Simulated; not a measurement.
Method: PBEsol, scalar-relativistic; no spin polarisation; PAW, 600 eV, 8×8×8 k-mesh, Gaussian smearing of 0.05 eV; PAW files: the program's generated set soft_2.

A compound XP has these computed properties.

- Space group: Pm-3m (No. 221)
- Conventional cell: a = 3.713 Å, b = 3.713 Å, c = 3.713 Å, α = 90.00°, β = 90.00°, γ = 90.00°
- Volume: 25.60 Å³/atom
- Band gap: zero (metallic)
- Density of states at the Fermi level: 0.18 states/(eV·atom)
- f electrons (orthogonalised atomic orbitals): X 0.61
- Formation energy from the elements (0 K, uncorrected): -1.15 eV/atom
- Bulk modulus (Birch–Murnaghan): 72 GPa
- Pressure derivative B0′: 3.6

Sites: X on 1a, P on 1b.

Q: Which element is X?
A. Ra
B. Pa
C. Ac
D. Fr

A: C. X is Ac, so the compound is AcP.

The start was a prototype's sites filled with these elements, not a measured cell.

Scalar-relativistic only: spin–orbit splittings of the heavy atoms' levels are missing.

Timing: 5 of the runs behind this (PBEsol single point; inputs of 2 atoms) took 0.94 to 3 s of wall time each (median 1.1 s), on 4 threads (processor not recorded). The program was a development build.
